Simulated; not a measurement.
BaTbO3, first-principles data

BaTbO3:
```
CELL_PARAMETERS angstrom
      0.00000     4.29095     4.29095
      4.29095     0.00000     4.29095
      4.29095     4.29095     0.00000
ATOMIC_POSITIONS crystal
  Ba 0.25000 0.25000 0.25000
  O  0.75000 0.25000 0.25000
  O  0.75000 0.25000 0.75000
  O  0.75000 0.75000 0.25000
  Tb 0.00000 0.00000 0.00000
  Ba 0.75000 0.75000 0.75000
  O  0.25000 0.75000 0.75000
  O  0.25000 0.75000 0.25000
  O  0.25000 0.25000 0.75000
  Tb 0.50000 0.50000 0.50000
```
Starting moments (μB, in the order of the atoms Ba O O O Tb Ba O O O Tb): 0.0 0.0 0.0 0.0 5.9 0.0 0.0 0.0 0.0 -5.9.

Space group Pm-3m (No. 221), cubic perovskite; conventional cell a = b = c = 4.291 Å, α = β = γ = 90.00°.

Method: PBEsol (plane waves, PAW). Structure relaxed to zero pressure with the same functional. Other levels are named where they apply.

**Cell and energy**

```yaml
volume_per_atom: 15.80 Å³
density: 7.24 g/cm³
```

**Electronic structure**

```yaml
band_gap: 1.11 eV (direct)
valence_band_maximum: at Γ
conduction_band_minimum: at Γ
Weight of the conduction-edge state by species (Voronoi cells): Tb 98 %
Weight of the valence-edge state by species (Voronoi cells): O 98 %
```

**Magnetism**

```yaml
magnetic_order: antiferromagnetic
net_moment: 0.00 μB per atom
```

**Charges**

```yaml
bader_charges: Ba +1.53, O -1.24, Tb +2.18 e
```

The workflow started from an entry of the Crystallography Open Database (COD), which files this formula under 3 space groups. Whether it is the stable phase at ambient conditions was not checked. The cell was relaxed with PBEsol under the symmetry of its start, as lowered by the spin order; its stability against distortions is not shown here. The final state is antiferromagnetic, chosen from 4 collinear starts compared on coarse meshes (ties went to the first, and starts can fall back to one state), not a proven ground state. The 4f shell is in the valence, and the state reached may lie above the lowest one. No Hubbard U is applied. Point labels and valley counts follow the cell and symmetry of the run, lower than the named group. Scalar-relativistic: spin–orbit coupling is off unless named, which matters more the heavier the elements.

Potentials: the later of the program's two PAW sets.
